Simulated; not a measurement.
Starting cell, CrCuO$_{2}$ (delafossite type, space group R-3m):

```xyz
4
Lattice="1.4819 0.8556 5.6401 -1.4819 0.8556 5.6401 0.0000 -1.7111 5.6401" Properties=species:S:1:pos:R:3 pbc="T T T"
Cu     0.0000     0.0000     0.0000
Cr     0.0000     0.0000     8.4602
O      0.0000     0.0000     1.8295
O      0.0000     0.0000    15.0910
```

In this cell atom 3 (O, nearest neighbour Cu at 1.829 Å; its periodic images, 3.0 Å or more away, move with it) is moved by s along Cartesian x, unit vector (1.000, 0.000, 0.000); all other atoms and the cell stay fixed.

Computed with PBEsol (plane waves to 420 eV, PAW, scalar-relativistic). k mesh 10×10×10 (Γ-centred), Fermi-Dirac smearing 0.05 eV. Energies are smeared free energies. CrCuO2 is run spin-polarised and with no Hubbard U. CrCuO2 was relaxed with its symmetry unable to fall. Relaxed CrCuO2 ends ferromagnetic. The magnetic order is the one the run started from; other orders were not tried. ΔE is measured from the undisplaced structure.

| s (Å) | ΔE (meV/cell) |
|---|---|
| -0.550 | 1736 |
| -0.440 | withheld |
| -0.330 | 612 |
| -0.220 | 268 |
| -0.110 | 66 |
| 0.000 | 0 |
| 0.110 | 66 |
| 0.220 | 268 |
| 0.330 | 612 |
| 0.440 | withheld |
| 0.550 | 1736 |

Problem. Fit an even polynomial form (powers 2, 4) to the given rows and predict ΔE at s = -0.440.

Solution. Least squares on the 9 given rows: ΔE = (5537)·s² + (668.2)·s⁴, in meV/cell with s in Å; root-mean-square residual 1.0 meV/cell. At -0.440 the fit gives 1097 meV/cell; the calculation gives 1104 meV/cell, so the interpolation is off by -7 (-0.6 %). The quadratic term alone would give 1072 meV/cell.

(For displaced atoms, the force is minus the slope of the energy, and its curvature is a force constant, which sets phonon frequencies.)
